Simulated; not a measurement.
# Settings compared: ZrB

The input file (plane waves):

```yaml
crystal:
  lattice:
    - [0.0, 2.238584, 2.238584]
    - [2.238584, 0.0, 2.238584]
    - [2.238584, 2.238584, 0.0]
  atoms:
    - { symbol: Zr, position: [0.5, 0.5, 0.5] }
    - { symbol: B, position: [0.0, 0.0, 0.0] }
  symmetry: { tolerance: 0.0003 }
kpoints:
  mp_grid: { grid: [7, 7, 7], shift: [0, 0, 0] }
magnetization:
  spin_polarized: false
scf:
  occupations: { method: tetrahedron }
hamiltonian:
  pseudopotentials: { kind: paw }
  xc: r2scan
basis:
  ecutwfc: 500
output:
  forces: true
  stress: true
  eigenvalues: true
```

Launch command:

```bash
dft run input.yaml --threads 1 --pin off --max-ram 2560MiB --backend cpu --events-out ev --progress --plain --runs-dir out
```

Origin of the cell: a known structure type with other elements, at an estimated volume, so it need not be a known compound.

Output of this run (shortened):

```
Warning: output.forces, output.stress, relax.cell or npt_langevin: where a Kohn–Sham band that disperses or a degenerate level is filled in part under the method tetrahedron, the forces or th […]
Pseudopotentials: kind: paw
Pseudopotential: Zr, paw, valence charge 12, recommended cutoff 500 eV (meta_gga), Zr.paw
Pseudopotential: B, paw, valence charge 3, recommended cutoff 500 eV (meta_gga), B.paw
Functional definition: r2SCAN
  exchange = r2scan_x(k0 = k0, k1 = k1, a1 = a1)
  correlation = r2scan_c
Crystal: 2 atoms, lattice volume = 22.436 Å³
Basis set: ecut = 500 eV, 537 PW (Γ), exchange–correlation on 96×96×96 points (64 copies of the dense FFT grid, shifted against one another)
Bands: 12, of which v1, the nominal top of the filled ones, is band 8 counted from 1 (7 counted from 0)
Symmetry: 48 space group operations
[… 8 lines left out …]
Initial density: superposition of atomic densities (neutral atoms: chi_scale 0, normalization atom), corrected by the library's trained network
Functional: x = r2scan, c = r2scan; τ floored in thin density (d = 2e-4 eV/Å³)
SCF iter   1: F=—  HF=-4351.020484 eV  Δρ=7.39e-3  dr2=8.43e-3  dr2_τ=1.51e-1
SCF iter   2: F=—  HF=-4351.099208 eV  Δρ=4.81e-3  dr2=3.34e-3  dr2_τ=1.62e-4  defer=2
SCF iter   3: F=—  HF=-4351.101567 eV  Δρ=2.33e-3  dr2=1.73e-3  dr2_τ=1.93e-4  defer=2
SCF iter   4: F=—  HF=-4351.101212 eV  Δρ=6.17e-4  dr2=8.95e-5  dr2_τ=5.55e-6  defer=2
SCF iter   5: F=—  HF=-4351.101251 eV  Δρ=2.38e-4  dr2=1.09e-5  dr2_τ=3.51e-7  defer=2
SCF iter   6: F=—  HF=-4351.101258 eV  Δρ=3.81e-5  dr2=2.65e-7  dr2_τ=1.46e-8  defer=2
SCF iter   7: F=-4351.101258 eV  HF=-4351.101258 eV  Δρ=1.07e-5  dr2=2.00e-8  dr2_τ=6.54e-10
SCF 1 converged in 7 iterations: F = -4351.101258 eV  dr2 = 2.00e-8
SCF converged after 7 iterations
Stability not checked: this state was not tested for a lower state beside it, because cold or Methfessel-Paxton smearing, or corrected tetrahedra, fill the levels in a way that the test cannot read (fill_not_monotonic; […]
Free energy (F): -4351.101258 eV
Harris-Foulkes:  -4351.101258 eV  (|F-HF|=9.14e-9)
Internal energy: -4351.101186 eV  (E = F + TS)
E sigma→0 (E₀):  -4351.101258 eV
Entropy (-TS):   -0.000071 eV (-0.036 meV/atom)
Fermi energy:    16.439575 eV
--- Per-component energies (eV) ---
  E_band       = -20.187621
  E_kinetic    = 396.476300
  E_local      = -504.098868  (includes V_loc(G=0)·N_el)
  E_nonlocal   = 93.078664
  E_hartree    = 162.238834
  E_xc         = -192.374080
  E_vxc        = -260.185660  (∫ρ·V_xc dr)
  E_paw        = -3051.994362  (= ΣΔE_a)
  E_vpaw       = -84.735444  (= ΣTr[D̂ρ^β])
  E_aug_tail   = 0.000008  (compensation charges beyond the density's cutoff)
  E_vtau       = 14.800392  (kinetic-family band-sum trace: ∫τ·v_τ [+ j·A + Jᵃ·Aᵃ] dr)
  E_ewald      = -1254.244499
  E_core_change = -0.183184  (= ΣΔE_core)
  E_smearing   = -0.000071  (= −TS)
  Σ components = -4351.101258   (vs F -4351.101258, Δ=0.00e0)
--- Forces (eV/Å), atoms counted from 1 ---
  atom   1  Zr     0.000000    -0.000000    -0.000000
  atom   2  B     -0.000000     0.000000     0.000000
  max |Σ_I F_I| component: 0.0 eV/Å
--- Stress (GPa, compression-positive) ---
       76.101761       0.000000      -0.000000
        0.000000      76.101761      -0.000000
        0.000000      -0.000000      76.101761
  P = ⅓ Tr σ = 76.1018 GPa (761.018 kbar)
```

The same input was run again with these changes:

1. `scf.occupations.method` tetrahedron → gaussian; `scf.occupations.width` default → 0.2
2. `hamiltonian.hubbard` default → { sites: [{ species: Zr, l: d, u_eff: 8.0 }], double_counting: amf }; `scf.eigensolver.kind` default → davidson
3. `scf.lower_state_search` default → light; `scf.mixing.preconditioner` default → kerker_dos; `kpoints.mp_grid.shift` [0, 0, 0] → [0.5, 0.5, 0.5]
4. `hamiltonian.dispersion` default → d3bjatm; `hamiltonian.hubbard` default → { sites: [{ species: Zr, l: d, u_eff: 5.0 }], double_counting: fll }; `scf.mixing.algorithm` default → anderson; `scf.mixing.beta` default → 0.5; `scf.mixing.ndim` default → 16

```json
{"run": "base", "end": "converged", "SCF iterations": "7", "P (GPa)": "76.10", "max force component (eV/Å)": "0.000", "gap on mesh (eV)": "–", "moment (μB)": "–", "ΔE(σ→0) (meV/atom)": "0"}
{"run": "1", "end": "converged", "SCF iterations": "7", "P (GPa)": "74.91", "max force component (eV/Å)": "0.000", "gap on mesh (eV)": "–", "moment (μB)": "–", "ΔE(σ→0) (meV/atom)": "9.66"}
{"run": "2", "end": "converged", "SCF iterations": "7", "P (GPa)": "78.82", "max force component (eV/Å)": "0.000", "gap on mesh (eV)": "–", "moment (μB)": "–", "ΔE(σ→0) (meV/atom)": "–"}
{"run": "3", "end": "converged", "SCF iterations": "7", "P (GPa)": "76.34", "max force component (eV/Å)": "0.000", "gap on mesh (eV)": "–", "moment (μB)": "–", "ΔE(σ→0) (meV/atom)": "6.71"}
{"run": "4", "end": "converged", "SCF iterations": "9", "P (GPa)": "84.98", "max force component (eV/Å)": "0.000", "gap on mesh (eV)": "–", "moment (μB)": "–", "ΔE(σ→0) (meV/atom)": "–"}
```

Energies are compared only where functional, datasets, charge and starting cell are the same.

Not properties of the system: run 1 (too coarse or loose: `scf.occupations.width` = 0.2).

Caveats of the base run: forces and stress under tetrahedra may miss the slope of the energy; no moments, though an odd count or open d shells may carry them; the given cell is far from equilibrium, with atoms too close or a volume far off; the k mesh is coarse if the cell is a metal.

Run 1: wide smearing.
Run 3: the k mesh keeps only part of the crystal's symmetry.

The base run ran for 1.4 s on 1 thread of Intel(R) Xeon(R) Platinum 8488C (Sapphire Rapids), on a shared host, peak memory 0.39 GiB, from the program's own first density.
